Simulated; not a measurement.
Eu:
```xyz
1
Lattice="-2.0524 2.0524 2.0524 2.0524 -2.0524 2.0524 2.0524 2.0524 -2.0524" Properties=species:S:1:pos:R:3 pbc="T T T"
Eu     0.0000     0.0000     0.0000
```
Starting moments (μB, in the order of the atoms Eu): 7.2.

Relaxed with LDA. Special points in fractions of this cell's reciprocal vectors: Γ (0.000, 0.000, 0.000); H (0.500, -0.500, 0.500); N (0.000, 0.000, 0.500); P (0.250, 0.250, 0.250).

### Question
List the band energies nearest the Fermi level at these points for LDA in a plane-wave PAW code.

### Answer
In eV from the Fermi level; about four levels below and three above (degenerate sets whole), none deeper than 8.9 eV; points with the same levels are listed once.

```
k                                  below           above
---  -----------------------------------  --------------
Γ ↑              -0.33 -0.33 -0.33 -0.27  1.92 1.92 1.92
H ↑  -0.50 -0.50 -0.50 -0.30 -0.30 -0.30  6.27 6.27 6.27
N ↑              -0.38 -0.37 -0.34 -0.31  0.25 1.72 4.04
P ↑  -0.46 -0.46 -0.46 -0.39 -0.39 -0.39  0.25 0.25 0.25
Γ ↓                                -3.79  2.96 2.96 2.96
H ↓                          -0.76 -0.76  3.75 3.75 3.75
N ↓                                -1.19  1.15 2.36 3.54
P ↓                                    –  1.12 1.12 1.12
```

Space group Im-3m (bcc (W type)). Symmetry was held in the LDA relaxation. Spin order of the final state: ferromagnetic, chosen from 3 collinear starts compared on coarse meshes (ties went to the first, and starts can fall back to one state), not a proven ground state. Textbook magnetic order: helical. The volume lies over 15 % below that of the usual cell of this phase: another minimum, or an error of the functional. Caveat: open 4f shells can settle in a state that is not the lowest. No Hubbard U is applied. Spin–orbit coupling is left out wherever it is not named.

Potentials: the later of the program's two PAW sets.
